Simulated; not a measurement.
A geometry of NiSb away from equilibrium: the start of the relaxation of a generated cell, NiSb built in the AFLOW prototype AB_hP8_186_ab_ab (B5, as in SiC). These are PBEsol (plane waves to 420 eV, PAW, scalar-relativistic) values and carry that method's errors. Γ-centred k-mesh 10×10×3 on the run's cell (coarser than for final values), Fermi–Dirac smearing 0.05 eV.

```xyz
8
Lattice="3.6330 0.0000 0.0000 -1.8165 3.1463 0.0000 0.0000 0.0000 11.8935" Properties=species:S:1:pos:R:3 pbc="T T T"
Ni     0.0000     0.0000     0.0000
Ni     0.0000     0.0000     5.9467
Ni     1.8165     1.0488     8.9222
Ni     0.0000     2.0975     2.9755
Sb     0.0000     0.0000     9.6594
Sb     0.0000     0.0000     3.7127
Sb     1.8165     1.0488     6.6995
Sb     0.0000     2.0975     0.7527
```
Spin-polarised start, with parallel moments on Ni.

Give the Cartesian forces on all atoms (eV/Å).


```csv
atom,Fx,Fy,Fz
Ni1,0.00,0.00,-0.09
Ni2,0.00,0.00,-0.09
Ni3,0.00,0.00,0.15
Ni4,0.00,0.00,0.15
Sb5,0.00,0.00,0.09
Sb6,0.00,0.00,0.09
Sb7,0.00,0.00,-0.15
Sb8,0.00,0.00,-0.15
```

What is the pressure?

+42.5 GPa, compression positive.

How far above the relaxed end point is this geometry?

0.84 eV/atom; the path ends in P6₃mc (No. 186).

No spin polarisation in the result: the starting moments vanished. A magnetic state may lie lower.

The run could not lose the symmetry of its start: the end is stationary, and may be a saddle point rather than a minimum.

The end of the path is a generated cell of NiSb: the first start was made by placing the elements on the sites of a structure type, and the end was not matched to a known phase here, so it may be hypothetical.
